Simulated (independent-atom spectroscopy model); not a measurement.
Li₅AuO₄: ion backscattering

Material: Li₅AuO₄, density 4.884 g/cm³ (from a DFT-relaxed cell). Calculated for a thin film: kinematic factor at the mean atomic weight, Rutherford cross section in the laboratory frame with L'Ecuyer screening, area = atoms × cross section. Energy loss, isotope splitting and nuclear resonances are left out, resolution is ideal, and atoms about as light as the ion give no peak.

Input settings:

```yaml
task: "rbs"
elements: ["Li", "Au", "O"]
counts: [5, 1, 4]
density: 4.884   # g/cm^3
ion: "He"
ion_energy: 1.0   # MeV
scattering_angle: 160   # deg
```

Conditions: 1 MeV ⁴He ions, scattering angle 160°.

| energy (keV) | assignment | relative intensity | kinematic factor | cross section (b/sr) |
| --- | --- | --- | --- | --- |
| 77 | Li | 0.35 | 0.0773 | 0.0230 |
| 371 | O | 3.8 | 0.3708 | 0.312 |
| 924 | Au | 100.0 | 0.9242 | 33.2 |
